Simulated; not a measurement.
Input, command and steps of a relaxation.

```yaml
crystal:
  lattice:
    - [4.9991148368, 0.0, 0.0]
    - [0.0, 3.3082377597, 0.0]
    - [0.0, 0.0, 5.1041382578]
  atoms:
    - { symbol: Sn, position: [0.75, 0.0, 0.687] }
    - { symbol: Sn, position: [0.25, 0.0, 0.313] }
    - { symbol: Pd, position: [0.75, 0.5, 0.188] }
    - { symbol: Pd, position: [0.25, 0.5, 0.812] }
basis:
  ecutwfc: 420
kpoints:
  mp_grid: { grid: [4, 6, 4] }
hamiltonian:
  xc: pbe
scf:
  occupations: { method: gaussian, width: 0.1 }
  lower_state_search: "off"
output:
  forces: true
  stress: true
  eigenvalues: true
relax:
  adjacent_minimum: "off"
  f_tol: 0.04
  max_steps: 70
  cell: { stress_tol: 0.4 }
```

```bash
dft run input.yaml --threads 1 --pin off --max-ram 2560MiB --backend cpu --events-out ev --progress --plain --runs-dir out
```

Method: DFT PBE, scalar-relativistic, plane waves, PAW.

Of 5 frames 5 are shown, positions in Å and forces in eV/Å; the SCF threshold varies from step to step. Steps run on the plane waves of an earlier cell, with a Pulay correction in the pressure. The basis is chosen afresh for the last frame, the zero of the energies, and at times for earlier ones too; energy and pressure step there, also at an unchanged geometry.

```xyz
4
Lattice="4.9991 0.0000 0.0000 0.0000 3.3082 0.0000 0.0000 0.0000 5.1041" Properties=species:S:1:pos:R:3:forces:R:3 pbc="T T T" step=1 free_energy_over_end_meV_per_atom=82.73 pressure_GPa=-7.73
Sn    3.7493    0.0000    3.5065    0.0000    0.0000    0.7039
Sn    1.2498    0.0000    1.5976    0.0000    0.0000   -0.7039
Pd    3.7493    1.6541    0.9596    0.0000    0.0000   -0.1765
Pd    1.2498    1.6541    4.1446    0.0000    0.0000    0.1765
4
Lattice="4.8267 0.0000 0.0000 0.0000 3.1639 0.0000 0.0000 0.0000 4.8517" Properties=species:S:1:pos:R:3:forces:R:3 pbc="T T T" step=2 free_energy_over_end_meV_per_atom=6.33 pressure_GPa=3.76
Sn    3.6200    0.0000    3.4737    0.0000    0.0000   -0.1039
Sn    1.2067    0.0000    1.3780    0.0000    0.0000    0.1039
Pd    3.6200    1.5819    0.9303    0.0000    0.0000    0.1069
Pd    1.2067    1.5819    3.9214    0.0000    0.0000   -0.1069
4
Lattice="4.8942 0.0000 0.0000 0.0000 3.2237 0.0000 0.0000 0.0000 4.9170" Properties=species:S:1:pos:R:3:forces:R:3 pbc="T T T" step=3 free_energy_over_end_meV_per_atom=0.96 pressure_GPa=-1.41
Sn    3.6706    0.0000    3.5353    0.0000    0.0000   -0.0059
Sn    1.2235    0.0000    1.3817    0.0000    0.0000    0.0059
Pd    3.6706    1.6118    0.9776    0.0000    0.0000   -0.0704
Pd    1.2235    1.6118    3.9394    0.0000    0.0000    0.0704
4
Lattice="4.8665 0.0000 0.0000 0.0000 3.2153 0.0000 0.0000 0.0000 4.8938" Properties=species:S:1:pos:R:3:forces:R:3 pbc="T T T" step=4 free_energy_over_end_meV_per_atom=-0.74 pressure_GPa=-0.09
Sn    3.6499    0.0000    3.5039    0.0000    0.0000    0.0230
Sn    1.2166    0.0000    1.3899    0.0000    0.0000   -0.0230
Pd    3.6499    1.6076    0.9542    0.0000    0.0000   -0.0216
Pd    1.2166    1.6076    3.9396    0.0000    0.0000    0.0216
4
Lattice="4.8665 0.0000 0.0000 0.0000 3.2153 0.0000 0.0000 0.0000 4.8938" Properties=species:S:1:pos:R:3:forces:R:3 pbc="T T T" step=5 free_energy_over_end_meV_per_atom=0.00 pressure_GPa=-0.07
Sn    3.6499    0.0000    3.5039    0.0000    0.0000    0.0221
Sn    1.2166    0.0000    1.3899    0.0000    0.0000   -0.0221
Pd    3.6499    1.6076    0.9542    0.0000    0.0000   -0.0208
Pd    1.2166    1.6076    3.9396    0.0000    0.0000    0.0208
```

The start puts this composition into another compound's structure type, which needn't suit it. At the end the space group is Pmma (tolerance 0.05 Å).

Time: 33 s on 1 thread of Arm Neoverse V1, with other jobs on the host, peak memory 0.4 GiB.

The k mesh is coarse.